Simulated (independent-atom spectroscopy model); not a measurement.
Simulated ion backscattering from a thin film (Rutherford cross sections with L'Ecuyer screening, mean atomic weights, no energy loss or resonances); ideal resolution, and atoms about as light as the ion give no peak. Conditions: 0.3 MeV ¹H ions, scattering angle 160°.

Task: Which composition gives this spectrum?

```tsv
energy (keV)	relative intensity
208.8	0.22
234.9	5.2
292.3	100.0
293.7	47.0
```

In this model the signal per atom, relative to the largest, is 0.00473 for the peak at 208.8, 0.0122 for the peak at 234.9, 0.710 for the peak at 292.3, 1.00 for the peak at 293.7.

A. Sm₃BWO₉
B. Sm₂B₃W₂O₁₁
C. Sm₂B₂WO₁₀
D. Sm₂BW₂O₉

Result: A. Assignments: 208.8 B, 234.9 O, 292.3 Sm, 293.7 W. Intensity over signal per atom gives B 0.22/0.00473 ≈ 47, O 5.2/0.0122 ≈ 420, Sm 100.0/0.710 ≈ 140, W 47.0/1.00 ≈ 47, in the ratio 1 : 9 : 3 : 1.
